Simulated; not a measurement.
YN (rock salt, space group No. 225) at seven volumes, PBEsol (plane waves, PAW), scaled uniformly. One row is withheld.

```json
[
 {"V (Å³/atom)": "13.027", "P (GPa)": "19.77"},
 {"V (Å³/atom)": "13.456", "P (GPa)": "12.13"},
 {"V (Å³/atom)": "13.886", "P (GPa)": "5.61"},
 {"V (Å³/atom)": "14.315", "P (GPa)": "0.03"},
 {"V (Å³/atom)": "14.744", "P (GPa)": "-4.73"},
 {"V (Å³/atom)": "15.174", "P (GPa)": "?"},
 {"V (Å³/atom)": "15.603", "P (GPa)": "-12.29"}
]
```

Q: Fit the shown pressures and predict the withheld one.

A: P = (3/2)B₀(x^(7/2) − x^(5/2))[1 + (3/4)(B′ − 4)(x − 1)] with x = (V₀/V)^(2/3). Least squares on the six rows gives V₀ = 14.318 Å³/atom, B₀ = 171 GPa, B′ = 4.22. At V = 15.174, x = 0.9620 and P = -8.79 GPa. The run itself gave -8.81 GPa.

Space group Fm-3m (rock salt). The PBEsol relaxation kept the symmetry of its start. The run is not spin-polarised.

Potentials: the later of the program's two PAW sets.
